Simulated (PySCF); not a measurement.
**What different calculations give for CH4BClF2O (SMILES CO.FB(F)Cl), the Lewis adduct of methanol and BF2Cl with a dative O→B bond**

```csv
quantity,value,level,conditions
dipole moment,5.42 D,"PBE/def2-TZVP, PySCF",[1]
dipole moment,5.62 D,"ωB97X/def2-TZVP, PySCF",[1]
highest occupied level,-7.06 eV,"PBE/def2-TZVP, PySCF",[1]
highest occupied level,-11.06 eV,"ωB97X/def2-TZVP, PySCF",[1]
mean static polarisability,46.7 bohr³,"PBE/def2-TZVP, PySCF",[1]
mean static polarisability,44.1 bohr³,"ωB97X/def2-TZVP, PySCF",[1]
orbital gap,6.05 eV,"PBE/def2-TZVP, PySCF",[1]
orbital gap,13.19 eV,"ωB97X/def2-TZVP, PySCF",[1]
```

[1] gas phase, geometry B3LYP-D3(BJ)/def2-SVP.

Levels differ between rows, so values are not all on one footing.
